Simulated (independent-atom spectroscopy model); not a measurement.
Simulated ion backscattering from a thin film (Rutherford cross sections with L'Ecuyer screening, mean atomic weights, no energy loss or resonances); ideal resolution, and atoms about as light as the ion give no peak. Conditions: 2 MeV ⁷Li ions, scattering angle 160°.

Question: Which composition gives this spectrum?

```
energy (keV)  relative intensity
         844                18.0
         989                 3.3
        1505               100.0
```

In this model the signal per atom, relative to the largest, is 0.135 for the peak at 844, 0.196 for the peak at 989, 1.00 for the peak at 1505.

A. KMo₃S₃
B. KMo₆S₈
C. K₂MoS₄
D. K₂Mo₅S₁₀

Answer: B. Assignments: 844 S, 989 K, 1505 Mo. Intensity over signal per atom gives S 18.0/0.135 ≈ 130, K 3.3/0.196 ≈ 17, Mo 100.0/1.00 ≈ 100, in the ratio 8 : 1 : 6.
